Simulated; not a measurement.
AlIn₂: start and end of a relaxation

This trial cell of AlIn₂ was written down by chemical analogy (P-3m1, No. 164). Its size is a guess.

POSCAR.start

```
Al In
1.0
     3.08000    0.00000    0.00000
    -1.54000    2.66736    0.00000
     0.00000    0.00000   23.23000
Al In
3 6
Cartesian
  0.0000 0.0000 0.0000
  1.5400 0.8891 21.2601
  0.0000 1.7782 1.9699
  0.0000 0.0000 15.9451
  1.5400 0.8891 13.0599
  1.5400 0.8891 4.3998
  0.0000 1.7782 18.8302
  0.0000 0.0000 7.2849
  0.0000 1.7782 10.1701
```

Computed with an electronic-structure code, DFT PBE, scalar-relativistic, plane waves, PAW. Cutoff 420 eV, Gaussian smearing, Γ-centred meshes. Cell and atoms relax first on a coarse mesh, the cell is then made exact in the group found at 0.06 to 0.08 Å, and last on a converged mesh; the steps can't lower the symmetry of their start. No spin polarisation.

POSCAR.end

```
Al In
1.0
     3.25589    0.00000    0.00000
    -1.62795    2.81968    0.00000
     0.00000    0.00000   23.72942
Al In
3 6
Direct
  0.00000 0.00000 0.00000
  0.66667 0.33333 0.91275
  0.33333 0.66667 0.08725
  0.00000 0.00000 0.68717
  0.66667 0.33333 0.56211
  0.66667 0.33333 0.19001
  0.33333 0.66667 0.80999
  0.00000 0.00000 0.31283
  0.33333 0.66667 0.43789
```

The symmetry stays P-3m1 (No. 164). The volume per atom grows by 14.2 %, from 21.2 to 24.2 Å³. The shortest distance goes from 2.65 Å (Al–Al) to 2.80 Å (Al–Al).

For AlIn₂, the volume per atom is 24.21 Å³, the density is 5.87 g/cm³ and the formation energy is +0.08 eV/atom. The gap on the 12×12×2 mesh of the 9-atom cell is 0 eV (a metal).

Energies over the elements count from the elements' standard structures at the same level, with no fitted energy shifts. The separate elements lie lower, so it is unstable against them.

The last run used Gaussian smearing of 0.10 eV. A later test with randomly moved atoms ended 18 meV/atom lower on a coarse mesh, in C2/m at a loose tolerance, which is no clear verdict on its stability.

Timing: of two of the runs behind this (PBE cell relaxation; inputs of 9 atoms), the shorter took 15 s of wall time and the longer 66 s, on one thread of Intel Xeon 6975P-C (Granite Rapids). Launch command: `dft run input.yaml --threads 1 --pin off --max-ram 2560MiB --backend cpu --events-out ev --progress --plain --runs-dir out`. The hosts were shared with other jobs. The program was a development build.
